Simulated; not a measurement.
MoP (WC type, space group P-6m2)

```
MoP
1.0
    6.38178     0.00000     0.00000
   -1.59545     2.76339     0.00000
    3.19089     0.00000     3.15703
Mo P
2 2
Direct
  0.00000   0.00000   0.00000
  0.50000   0.00000   0.00000
  0.08333   0.33333   0.50000
  0.58333   0.33333   0.50000
```

The atoms are displaced by Q × the pattern below (from a DFPT mode at L = (0.5, 0.0, 0.5), largest move 1; Q in Å), at fixed cell. (q is in reciprocal vectors of the primitive cell; the cell shown is doubled to hold the pattern.)

| atom | x | y | z |
|---|---|---|---|
| Mo1 | -0.866 | -0.500 | 0.000 |
| Mo2 | 0.866 | 0.500 | 0.000 |
| P3 | 0.000 | 0.000 | -0.746 |
| P4 | 0.000 | 0.000 | 0.746 |

All values below come from LDA (plane waves to 420 eV, PAW, scalar-relativistic). k mesh 17×17×17 (Γ-centred), Fermi-Dirac smearing 0.05 eV. Energies are smeared free energies. With partly filled bands, energies and forces of such displacements shift with the k mesh and the smearing. MoP is run without spin polarisation. MoP was relaxed with its symmetry unable to fall. The zero of ΔE is the undisplaced structure.

```csv
Q (Å),ΔE (eV/cell)
-0.180,0.454
-0.120,0.200
-0.060,0.049
0.000,0.000
0.060,0.049
0.120,0.200
0.180,0.454
```

Which DFPT wavenumber at L = (0.5, 0.0, 0.5) belongs to this mode?
(A) 355 cm⁻¹
(B) 405 cm⁻¹
(C) 223 cm⁻¹
(D) 177 cm⁻¹

D, 177 cm⁻¹. The curvature of the scan gives 182 cm⁻¹

(For displaced atoms, the force is minus the slope of the energy, and its curvature is a force constant, which sets phonon frequencies.)
